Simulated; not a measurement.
**Profile along the Ti–O line in TiPbO3 (cubic perovskite)**

TiPbO₃ (cubic perovskite)

```
CELL_PARAMETERS angstrom
      3.96654     0.00000     0.00000
      0.00000     3.96654     0.00000
      0.00000     0.00000     3.96654
ATOMIC_POSITIONS crystal
  Pb 0.00000 0.00000 0.00000
  Ti 0.50000 0.50000 0.50000
  O  0.00000 0.50000 0.50000
  O  0.50000 0.50000 0.00000
  O  0.50000 0.00000 0.50000
```

Fields along a shortest Ti–O line of a {100} plane (1.98 Å), from Ti to O, interpolated on the slice's grid (step about 0.2 Å). All values below come from PBE (plane waves to 420 eV, PAW, scalar-relativistic). k mesh 8×8×8. These are valence fields of a PAW run, semicore shells included where kept as valence: close to a nucleus they are smooth pseudo fields. Spin-orbit coupling is left out, though Pb is heavy. The PAW data are the program's earlier set. This is a high-temperature form of TiPbO3. TiPbO3 is run without spin polarisation. TiPbO3 was relaxed with its symmetry unable to fall.

```
distance from Ti (Å)  valence electron density (e/Å³)  electron localisation function
--------------------  -------------------------------  ------------------------------
0.00                                            12.05                               x
0.10                                            11.76                               x
0.20                                            10.86                               x
0.30                                             9.39                               x
0.40                                             7.46                               x
0.49                                             5.37                            0.77
0.59                                             3.48                            0.72
0.69                                             2.04                            0.57
0.79                                             1.17                            0.35
0.89                                             0.78                            0.20
0.99                                             0.67                            0.20
1.09                                             0.74                            0.38
1.19                                             0.97                            0.61
1.29                                             1.38                            0.78
1.39                                             2.08                            0.81
1.48                                             3.14                            0.80
1.58                                             4.52                               x
1.68                                             6.06                               x
1.78                                             7.43                               x
1.88                                             8.37                               x
1.98                                             8.71                               x
```

x: too close to a nucleus for the ELF to mean much.

Density on the Ti–O line (1.98 Å) at its midpoint: 0.67 e/Å³. ELF at that point: 0.20.
